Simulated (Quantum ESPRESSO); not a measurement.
```
LiOH
1.0
    4.08811     0.00000     0.00000
    0.00000     2.47848     2.47811
    0.00000    -2.47848     2.47811
H Li O
2 2 2
Direct
  0.05837   0.44574   0.94574
  0.94163   0.94574   0.44574
  0.50000   0.44651   0.44651
  0.50000   0.94651   0.94651
  0.29397   0.44661   0.94661
  0.70603   0.94661   0.44661
```

Cell and atoms were relaxed with PBE+D3(BJ) from Materials Project entry mp-23856, within its symmetry.

Question: What does PBEsol (pw.x of Quantum ESPRESSO, ONCV potentials, scalar-relativistic) give for the electronic structure near the Fermi level?

Answer: The PBEsol gap is direct, 4.24 eV at Γ. 

The structure is a Materials Project entry; no match was found in the copy of COD used, and its stability was not checked.

Letters of k points follow the standard setting of the lattice, whose axes may be ordered differently from the printed cell.
